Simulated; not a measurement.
ZnS:
```
ZnS
1.0
    3.80829     0.00000     0.00000
   -1.90415     3.29808     0.00000
    0.00000     0.00000    12.46775
Zn S
4 4
Direct
  0.66667   0.33333   0.75007
  0.33333   0.66667   0.25007
  0.00000   0.00000   0.50012
  0.00000   0.00000   0.00012
  0.66667   0.33333   0.93758
  0.33333   0.66667   0.43758
  0.00000   0.00000   0.68723
  0.00000   0.00000   0.18723
```

Relaxed with r²SCAN.

**Question.** Give charges and volumes of the independent atoms from Bader basins, r²SCAN (plane waves, PAW).

**Answer.** 

| atom | Bader charge (e) | Bader volume (Å³) |
|---|---|---|
| Zn1 | +0.97 | 13.2 |
| Zn3 | +0.97 | 13.0 |
| S5 | -0.97 | 26.2 |
| S7 | -0.97 | 25.9 |

Space group P6_3mc (4H polytype). Symmetry was held in the r²SCAN relaxation.

Potentials: the later of the program's two PAW sets.
